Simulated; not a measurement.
NbN (space group P-6m2)

```cif
data_NNb
_chemical_formula_sum 'Nb1 N1'
_space_group_name_H-M_alt 'P-6m2'
_space_group_IT_number 187
_space_group_name_Hall 'P -6 2'
_cell_length_a 2.95290
_cell_length_b 2.95290
_cell_length_c 2.87640
_cell_angle_alpha 90.000
_cell_angle_beta 90.000
_cell_angle_gamma 120.000
loop_
_atom_site_label
_atom_site_type_symbol
_atom_site_symmetry_multiplicity
_atom_site_Wyckoff_symbol
_atom_site_fract_x
_atom_site_fract_y
_atom_site_fract_z
_atom_site_occupancy
Nb1 Nb 1 f 0.66667 0.33333 0.50000 1
N1 N 1 c 0.33333 0.66667 0.00000 1
```

Grid over V/V₀ and (c/a)/(c/a)₀, subscript 0 meaning the relaxed cell; the conventional c axis lies along z; no internal relaxation.

Method: r2SCAN (plane waves to 500 eV, PAW, scalar-relativistic). k mesh 18×18×16 (Γ-centred), Fermi-Dirac smearing 0.05 eV. Energies are smeared free energies. With partly filled bands, the response to shear is sensitive to the k mesh, so small differences along c/a are uncertain. NbN is run without spin polarisation. NbN was relaxed with its symmetry unable to fall. ΔE is measured from the relaxed starting cell.

### Question
Give the computed ΔE (meV/atom) at all points of the grid V/V₀ = 0.960, 0.973, 0.987, 1.000, 1.013, 1.027, 1.040 by (c/a)/(c/a)₀ = 0.920, 0.947, 0.973, 1.000, 1.027, 1.053, 1.080.

### Answer
ΔE (meV/atom), with V/V₀ across and (c/a)/(c/a)₀ down:

```tsv
(c/a)/(c/a)₀ \ V/V₀	0.960	0.973	0.987	1.000	1.013	1.027	1.040
0.920	130	116	106	100	99	101	107
0.947	69	56	47	43	43	47	54
0.973	32	21	13	10	12	16	25
1.000	19	8	2	0	2	8	17
1.027	27	17	11	10	12	19	28
1.053	54	44	39	38	41	47	57
1.080	98	89	84	83	86	93	103
```

(Under strain, the slope of the energy per volume gives the stress and its curvature an elastic modulus.)
